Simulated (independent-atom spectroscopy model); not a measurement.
X-ray reflectivity of B₄C / GaAs

Simulated: specular X-ray reflectivity by Parratt recursion with Névot-Croce roughness and Henke factors; no beam divergence or background; θ is the grazing angle of incidence, not 2θ. Photon energy 6930.3 eV; layers from the top.

| layer | density (g/cm³) | thickness (nm) | roughness of its top (nm) |
| --- | --- | --- | --- |
| B₄C | 2.25 | 3.52 | 0.54 |
| GaAs | 5.32 | substrate | 0.84 |

(θ (°), log₁₀ R): (0.100, 0.00), (0.150, -0.01), (0.200, -0.01), (0.250, -0.02), (0.300, -0.04), (0.350, -0.12), (0.400, -0.94), (0.450, -1.47), (0.500, -1.90), (0.550, -2.30), (0.600, -2.71), (0.650, -3.15), (0.700, -3.69), (0.750, -4.44), (0.800, -5.05), (0.850, -4.46), (0.900, -4.14), (0.950, -3.97), (1.000, -3.88), (1.050, -3.84), (1.100, -3.83), (1.150, -3.85), (1.200, -3.88), (1.250, -3.93), (1.300, -3.99), (1.350, -4.06), (1.400, -4.15), (1.450, -4.24), (1.500, -4.34), (1.550, -4.45), (1.600, -4.57), (1.650, -4.69), (1.700, -4.83), (1.750, -4.97), (1.800, -5.12), (1.850, -5.27), (1.900, -5.43), (1.950, -5.59), (2.000, -5.75), (2.050, -5.90)

The reflectivity stays below one half from 0.4° on. Away from its ends the grid shows 1 minimum deeper than 0.02 in log₁₀ R, and log₁₀ R is -5.9 at 2.05°.
